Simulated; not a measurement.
Na₂Se:
```yaml
crystal:
  lattice:
    - [0.00000, 3.42430, 3.42430]
    - [3.42430, 0.00000, 3.42430]
    - [3.42430, 3.42430, 0.00000]
  atoms:
    - { symbol: Na, position: [0.25000, 0.25000, 0.25000] }
    - { symbol: Na, position: [0.75000, 0.75000, 0.75000] }
    - { symbol: Se, position: [0.00000, 0.00000, 0.00000] }
```

Relaxed with PBE. Special points in fractions of this cell's reciprocal vectors: Γ (0.000, 0.000, 0.000); X (0.500, 0.000, 0.500); U (0.625, 0.250, 0.625); K (0.375, 0.375, 0.750); L (0.500, 0.500, 0.500); W (0.500, 0.250, 0.750).

Task: List the band energies nearest the valence-band maximum at these points for PBE in a plane-wave PAW code.

Result: In eV from the valence-band maximum; about four levels below and three above (degenerate sets whole), none deeper than 8.9 eV; points with the same levels are listed once.

```csv
k,below,above
Γ,0.00 0.00 0.00,2.01 6.98 6.98 6.98
X,-1.53 -0.51 -0.51,3.49 5.27 8.07
U,-1.29 -0.99 -0.40,4.18 5.83 7.39
L,-1.70 -0.16 -0.16,4.08 6.24 6.52 6.52
W,-1.08 -1.08 -0.63,4.54 6.50 6.64 6.64
```

Space group Fm-3m (anti-fluorite). The workflow started from an entry of the Crystallography Open Database (COD). Its standing as an ambient phase is unchecked. Symmetry was held in the PBE relaxation; its stability against distortions is not shown here. Scalar-relativistic: spin–orbit coupling is off unless named, which matters more the heavier the elements.

Potentials: the later of the program's two PAW sets.
